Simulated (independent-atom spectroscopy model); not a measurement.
# Ti₂CrSe₄: photoelectron survey

Material: Ti₂CrSe₄, density 5.535 g/cm³ (from a DFT-relaxed cell). Simulated without chemical shifts from Dirac-Slater cross sections, dipole angular factors and TPP-2M paths; analyser transmission is flat. The TPP-2M gap parameter is set to 0, which shortens the paths if the solid is an insulator. Listed are full shells bound by more than 14 eV, with kinetic energy above 150 eV and area above 1 % of the strongest (a doublet is listed only if both partners pass the cuts on binding and kinetic energy, and then whole if its stronger partner passes 1 %); Auger lines and the 2s levels of N, O and F are left out, and shallow levels are bands in real solids.

Conditions: photon energy 1253.6 eV, 45° between source and analyser.

Peaks as binding energy (eV) (assignment, relative intensity): 32.6 (Ti 3p, 16.5), 42.2 (Cr 3p, 11.6), 54.6 (Se 3d5/2, 63.0), 55.5 (Se 3d3/2, 43.0), 58.7 (Ti 3s, 7.7), 74.1 (Cr 3s, 4.8), 160.7 (Se 3p3/2, 100.0), 166.5 (Se 3p1/2, 51.5), 229.6 (Se 3s, 40.2), 453.8 (Ti 2p3/2, 77.5), 460.2 (Ti 2p1/2, 39.7), 560.9 (Ti 2s, 34.7), 574.1 (Cr 2p3/2, 50.7), 583.8 (Cr 2p1/2, 25.9), 696.0 (Cr 2s, 17.8).
